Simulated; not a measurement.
Ti:
```cif
data_Ti3
_chemical_formula_sum 'Ti3'
_space_group_name_H-M_alt 'P6/mmm'
_space_group_IT_number 191
_space_group_name_Hall '-P 6 2'
_cell_length_a 4.58056
_cell_length_b 4.58056
_cell_length_c 2.83109
_cell_angle_alpha 90.000
_cell_angle_beta 90.000
_cell_angle_gamma 120.000
loop_
_atom_site_label
_atom_site_type_symbol
_atom_site_symmetry_multiplicity
_atom_site_Wyckoff_symbol
_atom_site_fract_x
_atom_site_fract_y
_atom_site_fract_z
_atom_site_occupancy
Ti1 Ti 1 a 0.00000 0.00000 0.00000 1
Ti2 Ti 2 d 0.33333 0.66667 0.50000 1
```

Relaxed with PBE.

Problem. Which orbitals make up the states near the Fermi level in DFT-PBE with PAW potentials?

Solution. Within 0.5 eV of the Fermi level: Ti 3d 90 %. Projections are on Löwdin-orthogonalised atomic valence shells; empty p or d shells of many metals are not among them.

Problem. Tabulate the density of states.

Solution. States/eV per cell of 3 atoms, in 0.25 eV bins, energy from the Fermi level.

| E (eV) | total | Ti 3d | Ti 4s | Ti 3p |
|---|---|---|---|---|
| -6.20 | 0.00 | 0.00 | 0.00 | 0.00 |
| -5.95 | 0.08 | 0.00 | 0.06 | 0.00 |
| -5.70 | 0.16 | 0.00 | 0.13 | 0.00 |
| -5.45 | 0.22 | 0.00 | 0.18 | 0.00 |
| -5.20 | 0.27 | 0.00 | 0.23 | 0.00 |
| -4.95 | 0.33 | 0.01 | 0.27 | 0.01 |
| -4.70 | 0.38 | 0.01 | 0.32 | 0.01 |
| -4.45 | 0.44 | 0.02 | 0.37 | 0.01 |
| -4.20 | 0.50 | 0.03 | 0.42 | 0.01 |
| -3.95 | 0.59 | 0.06 | 0.48 | 0.02 |
| -3.70 | 0.71 | 0.10 | 0.56 | 0.02 |
| -3.45 | 0.72 | 0.14 | 0.54 | 0.02 |
| -3.20 | 0.94 | 0.23 | 0.66 | 0.02 |
| -2.95 | 1.19 | 0.40 | 0.73 | 0.02 |
| -2.70 | 1.92 | 0.97 | 0.89 | 0.03 |
| -2.45 | 2.86 | 1.89 | 0.90 | 0.03 |
| -2.20 | 2.80 | 1.96 | 0.77 | 0.03 |
| -1.95 | 3.57 | 2.87 | 0.61 | 0.03 |
| -1.70 | 3.89 | 3.32 | 0.44 | 0.03 |
| -1.45 | 4.04 | 3.61 | 0.27 | 0.03 |
| -1.20 | 4.28 | 3.95 | 0.15 | 0.02 |
| -0.95 | 4.62 | 4.22 | 0.12 | 0.03 |
| -0.70 | 5.78 | 5.16 | 0.17 | 0.04 |
| -0.45 | 4.60 | 4.13 | 0.16 | 0.03 |
| -0.20 | 2.38 | 2.05 | 0.15 | 0.01 |
| 0.05 | 3.07 | 2.75 | 0.15 | 0.01 |
| 0.30 | 5.14 | 4.71 | 0.23 | 0.02 |
| 0.55 | 5.15 | 4.63 | 0.25 | 0.02 |
| 0.80 | 4.77 | 4.34 | 0.15 | 0.01 |
| 1.05 | 9.15 | 8.55 | 0.19 | 0.03 |
| 1.30 | 5.10 | 4.77 | 0.13 | 0.01 |
| 1.55 | 4.57 | 4.34 | 0.10 | 0.01 |
| 1.80 | 2.58 | 2.43 | 0.07 | 0.00 |

This is a known high-pressure phase of the composition, computed here at zero pressure and temperature. The PBE relaxation kept the symmetry of its start; whether a distortion lowers the energy is not shown. The run is not spin-polarised.

Potentials: the later of the program's two PAW sets.
